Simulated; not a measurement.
# Calculated 209Bi NMR of the central transition for Bi2Se3

Cell: an entry of the Crystallography Open Database (COD), atoms as given.

```
Bi Se
1.0
     2.07150    1.19598    9.54533
    -2.07150    1.19598    9.54533
     0.00000   -2.39196    9.54533
Bi Se
2 3
Direct
  0.40080 0.40080 0.40080
  0.59920 0.59920 0.59920
  0.00000 0.00000 0.00000
  0.21170 0.21170 0.21170
  0.78830 0.78830 0.78830
```

Atom numbers follow the list; atoms alike are taken as one site, whose name carries the number of the first.

The numbers come from a DFT calculation (PBE, plane waves and PAW, scalar-relativistic, 420 eV cutoff, Γ-centred 9×9×9 k-points, Fermi–Dirac smearing 0.02 eV).

209Bi has I = 9/2 and Q = -516.0 mb (Pyykkö 2018); at 16.4 T its Larmor frequency is ν₀ = 114.2 MHz (from the bare nuclear moment; shielding lowers the observed one by a per cent or two). Only the quadrupole interaction is simulated: positions count from each site's isotropic chemical shift, and J coupling is left out, as are shift anisotropy and dipolar coupling, which fast spinning averages.

(1) Simulate the second-order pattern (fast magic-angle spinning, Gaussian broadening 0.05 kHz) of site Bi (6 Se at 2.85–3.07 Å).

Answers

(1) The calculation gives C_Q = -9.54 MHz and η = 0.00, so ν_Q = 0.397 MHz and the centre of gravity lies at -9.69 ppm (-1.11 kHz).

```csv
offset (kHz),height
-2.863,0
-2.750,4
-2.637,6
-2.524,6
-2.411,7
-2.298,7
-2.185,7
-2.072,7
-1.959,8
-1.846,8
-1.734,86
-1.621,74
-1.508,54
-1.395,48
-1.282,45
-1.169,44
-1.056,44
-0.943,46
-0.830,49
-0.717,55
-0.604,66
-0.491,100
-0.378,93
-0.265,0
```

An axis of threefold or higher order runs through Bi, so V_zz lies along it and η is zero.

Spin–orbit coupling is left out, which by the program's warning shifts gradients at and beside heavy atoms such as Bi by some per cent, and by up to a factor of two. Newer work puts Q(²⁰⁹Bi) near −420 mb, which would lower these couplings by about a fifth. With a gap of 0.2 eV on this mesh, small gradients can still move by 0.1 × 10²¹ V/m² or more as the k-mesh gets denser.

Hardware: 4 threads of Intel Xeon Platinum 8259CL CPU @ 2.50GHz (Skylake/Cascade Lake) (x86_64; 32 cores open to the job, memory cap 10.0 GiB, no GPU), a shared host with a load of 0.4 a core. Wall time 10 s, CPU time 37 s, peak memory 0.89 GiB.
